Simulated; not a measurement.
# What DFT gives for YbRe$_{2}$

```
CELL_PARAMETERS angstrom
0.00000 5.95990 5.95990
2.97995 0.00000 2.97995
2.97995 2.97995 0.00000
ATOMIC_POSITIONS crystal
Yb 0.00000 0.00000 0.00000
Yb 0.50000 0.00000 0.00000
Re 0.12500 0.25000 0.25000
Re 0.62500 0.25000 0.25000
Re 0.37500 0.75000 0.75000
Re 0.87500 0.75000 0.75000
```

The numbers come from plane-wave PAW DFT: PBE, no spin polarisation, 420 eV, 3×6×6 Γ-centred k points, fermi-dirac occupations (width 0.1 eV). Nothing was relaxed.

Electronic structure: It is a metal, with about 9.1 states/eV a cell as the mean within 0.25 eV of the Fermi level, mostly Re d (73 %) and Yb f (14 %).
Charges: Bader charges in e: Yb +0.60, Re -0.30. In the mean Yb gives up most and Re takes most.
Stress: The pressure is 19.7 GPa (compression positive), so with the atoms held at these fractions the cell would first expand.
Contacts: Yb–Re at 2.58 Å: least valence density 0.47 e/Å³ and ELF 0.25 there. Re–Re at 2.98 Å: least valence density 0.34 e/Å³ and ELF 0.45 there. Both are smooth PAW fields, read partly inside the augmentation spheres.
Forces: The forces vanish by the symmetry of the sites.

Origin: a known structure type with other elements, at an estimated volume, so it need not be a known compound. Caveats: no spin polarisation, so a magnetic state may lie lower; the k mesh is coarse if the cell is a metal; atoms or cell far from equilibrium; f levels without a U or exact exchange are poorly placed.

Run time: the run behind this (6 atoms in its input) took 63 s of wall time on one thread (processor not recorded). The program was a development build.
